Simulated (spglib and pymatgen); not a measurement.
Film: YIn, Pm-3m (No. 221), a = b = c = 3.7594 Å, α = β = γ = 90.00°.

Substrate: Al2O3, R-3c, hexagonal axes (No. 167), a = b = 4.8050 Å, c = 13.1162 Å, α = β = 90.00°, γ = 120.00°; face (001).

**Question.** How well do low-index faces of YIn match Al2O3 (001)? Give a small common cell within about 3 % in length and 1 % in angle.

**Answer.** This is not unique; one that fits is lattice matching after Zur and McGill, cells up to 250 Å², about 3 % in length and 1 % in angle, strain as put on the film; geometry alone, chemistry at the interface ignored.

```tsv
film face	film meshes	substrate meshes	area (Å²)	side 1 (Å)	side 2 (Å)	angle (°)	strain 1 (%)	strain 2 (%)
(001)	none	–	–	–	–	–	–	–
(110)	none	–	–	–	–	–	–	–
(111)	7	9	180.0	14.42	14.42	60.0	+2.5	+2.5
(211)	none	–	–	–	–	–	–	–
```

Al2O3: Structure: Materials Project mp-1143, relaxed with DFT.

Structure: Materials Project mp-22704, relaxed with DFT. Worked out with spglib and pymatgen to 0.01 Å.
